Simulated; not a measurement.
Zone-centre modes in Rb₂BiAuBr₆

All numbers below come from DFT PBE, scalar-relativistic, plane waves, PAW. The runs took a 420 eV cutoff, a Γ-centred 6×6×6 mesh and Gaussian smearing (0.03 eV). Spin–orbit coupling is left out, which can shift energies with elements as heavy as these. No spin polarisation.

Reference structure (relaxed at this level; it needn't be the usual structure):

```
Rb Bi Au Br
1.0
     0.00000    5.69467    5.69467
     5.69467    0.00000    5.69467
     5.69467    5.69467    0.00000
Rb Bi Au Br
2 1 1 6
Direct
  0.75000 0.75000 0.75000
  0.25000 0.25000 0.25000
  0.00000 0.00000 0.00000
  0.50000 0.50000 0.50000
  0.74663 0.25337 0.25337
  0.25337 0.25337 0.74663
  0.25337 0.74663 0.74663
  0.25337 0.74663 0.25337
  0.74663 0.25337 0.74663
  0.74663 0.74663 0.25337
```

Harmonic modes by finite displacements of 0.02 Å, without the LO–TO term.

(1) At this geometry, is the structure stable against these modes?

(2) List the wavenumbers in cm⁻¹.

Answers

(1) No: 3 modes are unstable, the strongest at 30i cm⁻¹.

(2) 30i, 30i, 30i, 0, 0, 0, 5, 5, 5, 16, 16, 16, 31, 31, 31, 44, 44, 44, 63, 63, 63, 81, 81, 81, 106, 106, 129, 129, 129, 161.

Cost: 1 run of about 7.7 core-minutes, on Arm Neoverse V1 (shared hosts).